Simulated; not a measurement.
## Sr$_{2}$Ir: what symmetry allows forces and stress to be

```
Sr Ir
1.0
     0.43347    3.72854    3.72854
     3.72854    0.43347    3.72854
     3.72854    3.72854    0.43347
Sr Ir
2 1
Direct
  0.76468 0.76468 0.76468
  0.23532 0.23532 0.23532
  0.00000 0.00000 0.00000
```

Theory: DFT PBEsol, scalar-relativistic, plane waves, PAW.

Plane waves to 420 eV, a k mesh through Γ of 9×9×9 on the computed 3-atom cell and Gaussian smearing (0.10 eV); no spin polarisation.

This distorted cell has space group R-3m, with 12 operations.

Task: Without a calculation: in which directions can each atom feel a force?

Result: A force must be left unchanged by every operation that keeps its atom in place, so it lies in the space that those operations leave fixed. Atoms that the group maps onto each other feel forces of one size.
```json
{"atom": "Sr1", "site symmetry": "3m", "operations at the site": "6", "equivalent to atom": "1", "allowed force (Cartesian)": "along (0.58, 0.58, 0.58)"}
{"atom": "Sr2", "site symmetry": "3m", "operations at the site": "6", "equivalent to atom": "1", "allowed force (Cartesian)": "along (0.58, 0.58, 0.58)"}
{"atom": "Ir3", "site symmetry": "-3m", "operations at the site": "12", "equivalent to atom": "3", "allowed force (Cartesian)": "none"}
```

That leaves 1 independent force component of 9. A relaxation in this cell that keeps the symmetry moves the atoms in these directions alone.

Task: And the stress tensor?

Result: It must be invariant under the point group, which leaves 2 independent components: xx = yy, xx = zz, yy = zz, yz = xz, yz = xy, xz = xy.

Task: Do the computed values obey this?

Result: Yes. Forces (eV/Å):
```
Sr1 -0.655 -0.655 -0.655
Sr2  0.655  0.655  0.655
Ir3  0.000  0.000  0.000
```

Stress (GPa, compression positive, xx yy zz yz xz xy): 1.77 1.77 1.77 -1.23 -1.23 -1.23. The program imposes the same operations on density, forces and stress, so this confirms the analysis and is no independent test of the calculation.

Spin–orbit coupling is left out, which can shift energies with elements as heavy as these.

Timing: the PBEsol single point behind this (3 atoms in its input) took 17 s on one thread (processor not recorded). Launch command: `dft run input.yaml --threads 1 --pin off --max-ram 1331MiB --backend cpu --events-out ev --progress --plain --runs-dir out`. The program was a development build.
